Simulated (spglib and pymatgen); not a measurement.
Simulated powder pattern, Cu Kα1, λ = 1.54056 Å (kinematic, ideal powder, no thermal factors, no anomalous dispersion; the 14 strongest lines at most, above 1 %, up to 2θ = 90°):

| 2θ (°) | I/Imax (%) |
|---|---|
| 20.03 | 58 |
| 33.00 | 100 |
| 38.90 | 31 |
| 47.36 | 17 |
| 51.91 | 13 |
| 58.93 | 33 |
| 62.89 | 9.8 |
| 69.22 | 10.0 |
| 72.88 | 9.5 |
| 78.84 | 14 |
| 82.35 | 3.5 |
| 88.15 | 3.5 |

### Question
To which candidate does the pattern belong?
A) PtSe2, P-3m1 (No. 164), a = b = 3.7173 Å, c = 5.8201 Å, α = β = 90.00°, γ = 120.00°
B) ZnSe, F-43m (No. 216), a = b = c = 5.6649 Å, α = β = γ = 90.00°
C) K2Se, Fm-3m (No. 225), a = b = c = 7.6719 Å, α = β = γ = 90.00°
D) KI, Fm-3m (No. 225), a = b = c = 7.0849 Å, α = β = γ = 90.00°

### Answer
C, K2Se, Fm-3m (No. 225), a = b = c = 7.6719 Å, α = β = γ = 90.00°

Other candidates: PtSe2, DFT-relaxed, Materials Project mp-1115; KI, DFT-relaxed, Materials Project mp-22898; ZnSe, DFT-relaxed, Materials Project mp-1190.

Structure: Materials Project mp-8426, relaxed with DFT. (spglib and pymatgen; tolerance 0.01 Å.)
